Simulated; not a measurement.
Si:
```cif
data_Si4
_chemical_formula_sum 'Si4'
_space_group_name_H-M_alt 'P63/mmc'
_space_group_IT_number 194
_space_group_name_Hall '-P 6c 2c'
_cell_length_a 3.83247
_cell_length_b 3.83247
_cell_length_c 6.34119
_cell_angle_alpha 90.000
_cell_angle_beta 90.000
_cell_angle_gamma 120.000
loop_
_atom_site_label
_atom_site_type_symbol
_atom_site_symmetry_multiplicity
_atom_site_Wyckoff_symbol
_atom_site_fract_x
_atom_site_fract_y
_atom_site_fract_z
_atom_site_occupancy
Si1 Si 4 f 0.33333 0.66667 0.06306 1
```

Relaxed with r²SCAN.

Decompose the optical modes at the zone centre into irreducible representations, and say which are infrared and Raman allowed.

Point group 6/mmm: Γ_opt = A1g + B1g + B2u + E1g + E2g + E2u. Infrared: none. Raman: A1g, E1g, E2g.

Assign frequencies (DFPT, DFT-r²SCAN with PAW potentials).

E2u 109, B1g 385, B2u 416, E2g 494, E1g 513, A1g 513 cm⁻¹.

Subscripts of B labels follow the axes of the standard setting.

Space group P6_3/mmc. The first step of the workflow began from a Materials Project structure, measured or hypothetical; the Crystallography Open Database copy checked does not list it. It is not the phase usual at ambient conditions (space group No. 227). The cell was relaxed with r²SCAN under the symmetry of its start; phonons on a q-mesh show no instability.

Potentials: the later of the program's two PAW sets.
